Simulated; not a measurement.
BiGaSe3:
```xyz
5
Lattice="4.0629 0.0000 0.0000 -2.0315 3.5186 0.0000 0.0000 0.0000 40.0000" Properties=species:S:1:pos:R:3 pbc="T T F"
Se     2.0315     1.1729    16.5304
Ga     0.0000     0.0000    17.5772
Se     0.0000     0.0000    19.9292
Bi     0.0000     2.3457    21.8355
Se     2.0315     1.1729    23.4696
```
Free-standing layer in the xy plane with vacuum along z and no interaction between images.

Relaxed with PBE. Special points in fractions of this cell's reciprocal vectors: Γ (0.000, 0.000, 0.000); M (0.500, 0.000, 0.000); K (0.333, 0.333, 0.000).

**Question.** List the band energies nearest the valence-band maximum at these points for DFT-PBE with spin–orbit coupling with PAW potentials.

**Answer.** In eV from the valence-band maximum; about four levels below and three above (degenerate sets whole), none deeper than 8.9 eV; points with the same levels are listed once.

| k | below | above |
|---|---|---|
| Γ | -0.44 -0.44 -0.24 -0.24 | 0.23 0.23 1.11 1.11 |
| M | -0.93 -0.93 -0.60 -0.60 | 1.03 1.03 2.02 2.02 |
| K | -1.09 -1.01 -0.37 -0.36 | 1.45 1.76 2.59 |

Space group P3m1 (polar In2Se3 (zinc-blende-like, planes Se-Ga-Se-Bi-Se)-type). The layer was typed in or built on a layer type; whether it exists free-standing was not checked. The PBE relaxation kept the symmetry of its start; whether a distortion lowers the energy is not shown.

Potentials: the later of the program's two PAW sets.
